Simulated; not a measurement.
Input file for the program:

Input:
```yaml
crystal:
  lattice:
    - [2.9015154258, 0.0, 0.0]
    - [-1.4507577129, 2.5127860682, 0.0]
    - [0.0, 0.0, 7.7396752562]
  atoms:
    - { symbol: W, position: [0.3333333333, 0.6666666667, 0.75] }
    - { symbol: W, position: [0.6666666667, 0.3333333333, 0.25] }
    - { symbol: N, position: [0.0, 0.0, 0.9098690216] }
    - { symbol: N, position: [0.0, 0.0, 0.0901309784] }
    - { symbol: N, position: [0.0, 0.0, 0.4098690216] }
    - { symbol: N, position: [0.0, 0.0, 0.5901309784] }
kpoints:
  mp_grid: { grid: [11, 11, 4] }
basis: { xc_grid: 2 }
hamiltonian:
  xc: pbesol
  pseudopotentials: { kind: paw }
scf:
  occupations: { method: gaussian, width: 0.01 }
relax:
  f_tol: 0.002
  max_steps: 60
  cell: { stress_tol: 0.03 }
output: { eigenvalues: true }
```

Output (shortened):

```
Pseudopotential: W, paw, valence charge 14
Pseudopotential: N, paw, valence charge 5
Functional definition: PBEsol
Crystal: 6 atoms, lattice volume = 56.429 Å³
Basis set: ecut = 420 eV, 1105 PW (Γ), exchange–correlation on 40×40×108 points (8 copies of the dense FFT grid, shifted against one another)
Bands: 30, of which v1, the nominal top of the filled ones, is band 24 counted from 1 (23 counted from 0)
Symmetry: 24 space group operations
Space group: P63/mmc (ITA 194), of the structure as read, at distance tolerance 3.8e-5 Å
k-points: 48 of 484
SCF iter   1: F=—  HF=-22029.947805 eV  |F-HF|=—  |Δ(HF+E_count)|=         —  Δρ=2.38e-2  dr2=3.09e-1  ethr=1.77e-3  ⟨swp⟩=6.1  Hψ=6445  notcnv=0
preconditioner: auto → Resta (q_TF=auto, 2.656 Å⁻¹)
SCF iter   2: F=—  HF=-22029.898989 eV  |F-HF|=—  |Δ(HF+E_count)|=   4.88e-2  Δρ=9.60e-3  dr2=5.35e-2  ethr=6.44e-4  ⟨swp⟩=1.9  Hψ=1987  notcnv=0  defer=74
SCF iter   3: F=—  HF=-22029.889521 eV  |F-HF|=—  |Δ(HF+E_count)|=   9.47e-3  Δρ=1.62e-3  dr2=1.28e-3  ethr=1.11e-4  ⟨swp⟩=2.0  Hψ=2042  notcnv=0  defer=76
SCF iter   4: F=—  HF=-22029.889294 eV  |F-HF|=—  |Δ(HF+E_count)|=   2.27e-4  Δρ=2.16e-4  dr2=2.22e-5  ethr=2.67e-6  ⟨swp⟩=2.0  Hψ=2207  notcnv=0  defer=76
SCF iter   5: F=—  HF=-22029.889289 eV  |F-HF|=—  |Δ(HF+E_count)|=   5.35e-6  Δρ=6.03e-5  dr2=1.98e-6  ethr=4.62e-8  ⟨swp⟩=2.2  Hψ=2228  notcnv=0  defer=76
SCF iter   6: F=-22029.889290 eV  HF=-22029.889290 eV  |F-HF|=1.91e-8  |Δ(HF+E_count)|=   9.46e-7  Δρ=9.95e-6  dr2=3.40e-8  ethr=2.08e-10  ⟨swp⟩=9.0  Hψ=7041  notcnv=0
SCF 1 converged in 6 iterations: F = -22029.889290 eV  dr2 = 3.40e-8
relax step   1: F+E_penalty+E_count = -22029.88928996 eV  Δ(F+E_penalty+E_count) = +0.000e0 eV  max|allowed force component| = 1.261e-4 eV/Å  Δτ_max = 0.0000 Å  P = -0.008 GPa  Ω = 56.429 Å³  (6 SCF iters, dr2 threshold 1.00e-7 eV, accepted)
Crystal: 6 atoms, lattice volume = 56.429 Å³
iter 1 solved again at ethr=1.81e-8 eV; its pass at ethr=3.10e-3 eV (dr2=8.68e-6 eV) is discarded
SCF iter   1: F=—  HF=-22029.889302 eV  |F-HF|=—  |Δ(HF+E_count)|=         —  Δρ=9.78e-6  dr2=3.31e-8  ethr=1.81e-8  ⟨swp⟩=4.0  Hψ=11191  notcnv=0
preconditioner: auto → Resta (q_TF=auto, 2.656 Å⁻¹)
SCF iter   2: F=—  HF=-22029.889290 eV  |F-HF|=—  |Δ(HF+E_count)|=   1.16e-5  Δρ=6.08e-6  dr2=1.49e-8  ethr=6.90e-11  ⟨swp⟩=2.5  Hψ=2307  notcnv=0
SCF iter   3: F=—  HF=-22029.889290 eV  |F-HF|=—  |Δ(HF+E_count)|=   1.06e-8  Δρ=1.14e-6  dr2=4.40e-10  ethr=3.10e-11  ⟨swp⟩=2.0  Hψ=2190  notcnv=0
SCF iter   4: F=—  HF=-22029.889290 eV  |F-HF|=—  |Δ(HF+E_count)|=  1.02e-10  Δρ=2.71e-7  dr2=3.57e-11  ethr=1.00e-12  ⟨swp⟩=2.4  Hψ=2060  notcnv=0
iter 5 did not close the SCF: its close was put off for the readings that it lacked (scf_convergence_deferred on its scf_iter line)
SCF iter   5: F=-22029.889290 eV  HF=-22029.889290 eV  |F-HF|=1.09e-11  |Δ(HF+E_count)|=  1.09e-11  Δρ=6.84e-8  dr2=1.23e-12  ethr=1.00e-12  ⟨swp⟩=1.0  Hψ=1440  notcnv=0
iter 6 did not close the SCF: its close was put off for the readings that it lacked (scf_convergence_deferred on its scf_iter line)
SCF iter   6: F=-22029.889290 eV  HF=-22029.889290 eV  |F-HF|=1.82e-11  |Δ(HF+E_count)|=  7.28e-12  Δρ=1.49e-8  dr2=5.94e-14  ethr=1.00e-12  ⟨swp⟩=1.0  Hψ=1440  notcnv=0
iter 7 did not close the SCF: its close was put off for the readings that it lacked (scf_convergence_deferred on its scf_iter line)
SCF iter   7: F=-22029.889290 eV  HF=-22029.889290 eV  |F-HF|=3.64e-12  |Δ(HF+E_count)|=  7.28e-12  Δρ=2.42e-9  dr2=1.27e-15  ethr=1.00e-12  ⟨swp⟩=1.0  Hψ=1440  notcnv=0
iter 8 did not close the SCF: its close was put off for the readings that it lacked (scf_convergence_deferred on its scf_iter line)
SCF iter   8: F=-22029.889290 eV  HF=-22029.889290 eV  |F-HF|=1.82e-11  |Δ(HF+E_count)|=  1.09e-11  Δρ=7.55e-10  dr2=1.23e-16  ethr=1.00e-12  ⟨swp⟩=1.0  Hψ=1440  notcnv=0
SCF iter   9: F=-22029.889290 eV  HF=-22029.889290 eV  |F-HF|=3.64e-12  |Δ(HF+E_count)|=  1.09e-11  Δρ=1.37e-10  dr2=1.00e-17  ethr=1.00e-12  ⟨swp⟩=2.6  Hψ=3893  notcnv=0
SCF 2 converged in 9 iterations: F = -22029.889290 eV  dr2 = 1.00e-17
relax step   2: F+E_penalty+E_count = -22029.88928997 eV  Δ(F+E_penalty+E_count) = -4.464e-9 eV  max|allowed force component| = 4.719e-5 eV/Å  Δτ_max = 0.0000 Å  P = -0.008 GPa  Ω = 56.429 Å³  stress off target by 1.73e-2 GPa  SCF on the basis re-selected at …
basis re-selected at this cell: Δ(F+E_penalty+E_count) = -4.464e-9 eV, ΔP =  0.000 GPa vs the last step
the relaxation is at rest under the 24 symmetry operations that the run kept from its start: a minimum is not shown …
SCF converged after 9 iterations
Stability not checked: this state was not tested for a lower state beside it, because too few of the mixer's solves of this state at the end of the SCF gave a …
Free energy (F): -22029.889290 eV
Harris-Foulkes:  -22029.889290 eV  (|F-HF|=3.64e-12)
Internal energy: -22029.889290 eV  (E = F + TS)
E sigma→0 (E₀):  -22029.889290 eV
Fermi energy:    18.362826 eV
--- Per-component energies (eV) ---
  E_band       = -163.724017
  E_kinetic    = 1432.908978
  E_local      = -2091.150822  (includes V_loc(G=0)·N_el)
  E_nonlocal   = 185.990607
  E_hartree    = 711.226619
  E_xc         = -769.631676
  E_vxc        = -782.721380  (∫ρ·V_xc dr)
  E_paw        = -17362.117923  (= ΣΔE_a)
  E_vpaw       = -331.204896  (= ΣTr[D̂ρ^β])
  E_aug_tail   = 0.000257  (compensation charges beyond the density's cutoff)
  E_ewald      = -4137.671310
  E_core_change = 0.555980  (= ΣΔE_core)
  E_smearing   =  0.000000  (= −TS)
  E_closure    =  0.000000  (closes the sum)
  Σ components = -22029.889290   (vs F -22029.889290, Δ=0.00e0)
  [band-id]    e_kinetic+e_local+e_nonlocal+2·e_hartree+e_vxc+e_vpaw+e_augmentation_tail = -163.724017   (vs E_band -163.724017, Δ=-1.02e-7)
--- Forces (eV/Å), atoms counted from 1 ---
  atom   1  W      0.00000000     0.00000000     0.00000000
  atom   2  W      0.00000000     0.00000000     0.00000000
  atom   3  N      0.00000000     0.00000000     0.00004719
  atom   4  N      0.00000000     0.00000000    -0.00004719
  atom   5  N      0.00000000     0.00000000     0.00004719
  atom   6  N      0.00000000     0.00000000    -0.00004719
  max |Σ_I F_I| component: 9.25e-17 eV/Å
--- Stress (GPa, compression-positive) ---
       -0.004093       0.000000       0.000000
        0.000000      -0.004093       0.000000
        0.000000       0.000000      -0.017259
  P = ⅓ Tr σ = -0.0085 GPa (-0.085 kbar)
--- Band table (eV; the first three rows and the last of 48) ---
  k-point 0: bands = ["-56.6635", "-56.6632", "-20.9696", "-20.9317", "-20.6826", "-20.6826", "-20.6825", "-20.6825", "-3.0531", "-2.0266", "1.9975", "6.0904", "6.5037", "11.7129", "11.7129", "12.0813", "12.7742", "12.7742", "13.5318", "13.5318", "14.6202", …
  k-point 1: bands = ["-56.6634", "-56.6632", "-20.9641", "-20.9373", "-20.6826", "-20.6826", "-20.6825", "-20.6825", "-2.9350", "-2.2240", "2.3998", "4.7453", "7.9612", "11.2168", "11.7975", "11.7975", "12.4462", "12.4462", "13.9979", "13.9979", "15.2689", …
  k-point 2: bands = ["-56.6633", "-56.6633", "-20.9507", "-20.9507", "-20.6826", "-20.6826", "-20.6826", "-20.6826", "-2.6159", "-2.6159", "3.4064", "3.4064", "9.6418", "9.6418", "12.0491", "12.0491", "12.0491", "12.0491", "14.7684", "14.7684", "14.7684", …
  k-point 47: bands = ["-56.5925", "-56.5925", "-21.4035", "-21.4035", "-21.1943", "-21.1943", "-20.7472", "-20.7472", "-1.5382", "-1.5382", "4.6336", "4.6336", "9.1167", "9.1167", "9.4821", "9.4821", "11.0754", "11.0754", "13.1348", "13.1348", "15.2648", …
--- Relaxed structure (1 steps of the walk, 1 accepted, 1 SCFs on fresh bases) ---
  F+E_penalty+E_count = -22029.88928997 eV   max|allowed force component| = 4.719e-5 eV/Å   (the final SCF, on the basis selected at the relaxed cell)
  cell:  # Å, volume = 56.4291 Å³
    - [2.9015154257912115, 0.0, 0.0]
    - [-1.4507577128956057, 2.5127860682076113, 0.0]
    - [0.0, 0.0, 7.7396752562]
  atoms:
    - { symbol: W, position: [0.33333333333333326, 0.6666666666666666, 0.75] }
    - { symbol: W, position: [0.6666666666666666, 0.3333333333333333, 0.25] }
    - { symbol: N, position: [0.0, 0.0, 0.9098690216] }
    - { symbol: N, position: [0.0, 0.0, 0.0901309784] }
    - { symbol: N, position: [0.0, 0.0, 0.4098690216] }
    - { symbol: N, position: [0.0, 0.0, 0.5901309784] }
```

Cost: about 10 core-seconds (a rough figure) on shared cores.

Space group P6_3/mmc. The first step of the workflow began from a Materials Project structure, measured or hypothetical; the Crystallography Open Database copy checked does not list it. Its standing as an ambient phase is unchecked. Symmetry was held in the PBEsol relaxation; its stability against distortions is not shown here. No spin polarisation was allowed. Scalar-relativistic: spin–orbit coupling is off unless named, which matters more the heavier the elements.

Potentials: the later of the program's two PAW sets.

The program is a plane-wave DFT code.
